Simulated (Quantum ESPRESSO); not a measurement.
pw.x input (Quantum ESPRESSO 7.5; PBE, PseudoDojo standard norm-conserving files, scalar-relativistic):

```
&CONTROL
  calculation = 'scf'
  pseudo_dir = './pseudo'
  outdir = './out'
  tprnfor = .true.
  tstress = .true.
/
&SYSTEM
  ibrav = 0
  nat = 6
  ntyp = 2
  ecutwfc = 72.0
  ecutrho = 288.0
  occupations = 'smearing'
  smearing = 'fd'
  degauss = 0.002
  nbnd = 31
/
&ELECTRONS
  conv_thr = 6e-10
/
ATOMIC_SPECIES
S 32.0600 S.upf
Sn 118.7100 Sn.upf
CELL_PARAMETERS angstrom
  3.669634949863   0.000000000000   0.000000000000
 -1.834817474932   3.177997089197   0.000000000000
  0.000000000000   0.000000000000  11.644108646000
ATOMIC_POSITIONS crystal
S   0.666666667000   0.333333333000   0.751881340200
S   0.333333333667   0.666666666333   0.251881340200
S   0.000000000333   0.000000000000   0.998040776100
S   0.000000000333   0.000000000000   0.498040776100
Sn   0.333333333667   0.666666666333   0.625077883700
Sn   0.666666667000   0.333333333000   0.125077883700
K_POINTS automatic
9 9 2 0 0 0
```

End of the output:

```
     total energy              =    -403.53448752 Ry
     estimated scf accuracy    <       0.00000005 Ry
     total energy              =    -403.53448753 Ry
     estimated scf accuracy    <       0.00000002 Ry
     total energy              =    -403.53448753 Ry
     estimated scf accuracy    <          4.1E-09 Ry
[...]
     the Fermi energy is     7.3222 ev
!    total energy              =    -403.53448753 Ry
     estimated scf accuracy    <          5.1E-10 Ry
     smearing contrib. (-TS)   =      -0.00000000 Ry
     internal energy E=F+TS    =    -403.53448753 Ry
     The total energy is F=E-TS. E is the sum of the following terms:
     one-electron contribution =    -163.72730293 Ry
     hartree contribution      =     110.83275941 Ry
     xc contribution           =    -113.61231986 Ry
     ewald contribution        =    -237.02762416 Ry
     convergence has been achieved in  11 iterations
     Forces acting on atoms (cartesian axes, Ry/au):
     atom    1 type  1   force =     0.00000000    0.00000000   -0.00014195
     atom    2 type  1   force =     0.00000000    0.00000000   -0.00014195
     atom    3 type  1   force =     0.00000000    0.00000000    0.00018971
     atom    4 type  1   force =     0.00000000    0.00000000    0.00018971
     atom    5 type  2   force =     0.00000000    0.00000000   -0.00004776
     atom    6 type  2   force =     0.00000000    0.00000000   -0.00004776
     Total force =     0.000342     Total SCF correction =     0.000065
     SCF correction compared to forces is large: reduce conv_thr to get better values
     Computing stress (Cartesian axis) and pressure
          total   stress  (Ry/bohr**3)                   (kbar)     P=       24.04
   0.00016011   0.00000000   0.00000000           23.55        0.00        0.00
   0.00000000   0.00016011   0.00000000            0.00       23.55        0.00
   0.00000000   0.00000000   0.00017014            0.00        0.00       25.03
```
In a gapped system the printed Fermi energy is only some level inside the gap.

Spin-orbit coupling is not included.

Geometry relaxed with PBE+D3(BJ).
